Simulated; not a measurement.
NbB2:
```
NbB2
1.0
   -1.61590     1.61590     3.05496
    1.61590    -1.61590     3.05496
    1.61590     1.61590    -3.05496
Nb B
1 2
Direct
  0.00000   0.00000   0.00000
  0.36950   0.36950   0.00000
  0.63050   0.63050   0.00000
```

Relaxed with PBEsol. Special points in fractions of this cell's reciprocal vectors: Γ (0.000, 0.000, 0.000); X (0.000, 0.000, 0.500); P (0.250, 0.250, 0.250); N (0.000, 0.500, 0.000); M (0.500, 0.500, -0.500); S (0.320, 0.680, -0.320); S0 (-0.320, 0.320, 0.320); R (-0.140, 0.140, 0.500); G (0.500, 0.500, -0.140).

Q: List the band energies nearest the Fermi level at these points for plane-wave PAW PBEsol.

A: In eV from the Fermi level; about four levels below and three above (degenerate sets whole), none deeper than 8.9 eV; points with the same levels are listed once.

```csv
k,below,above
Γ,-5.43 -1.75 -1.69 -1.69,1.09 1.44 1.49 1.49
X,-3.97 -2.85 -1.96 -0.60,0.20 3.64 5.09
P,-4.42 -4.42 -4.24 -0.12 -0.12,0.28 3.64 4.38
N,-7.27 -4.10 -3.40 -1.94,0.89 1.48 3.37
M,-2.62 -0.72 -0.72 -0.34,1.80 1.83 1.83
S,-6.16 -5.46 -3.08 -1.88,1.61 2.09 2.29
R,-3.93 -2.79 -2.20 -0.43,0.46 3.20 5.49
```

Space group I4/mmm (MoSi2 or CaC2 type). A made-up cell: these elements were put on the sites of a structure type; neither database checked (COD, Materials Project) lists it. COD files the formula under space group No. 191, so this cell is another polymorph or a model. Its standing as an ambient phase is unchecked. The cell was relaxed with PBEsol under the symmetry of its start; of distortions, only those at the zone centre were tested. No spin polarisation was allowed. Spin–orbit coupling is left out wherever it is not named.

Potentials: the earlier of the program's two PAW sets. The files were generated under PBE; for other functionals the program regenerates the frozen cores, and for LDA and PBEsol the local potential too.
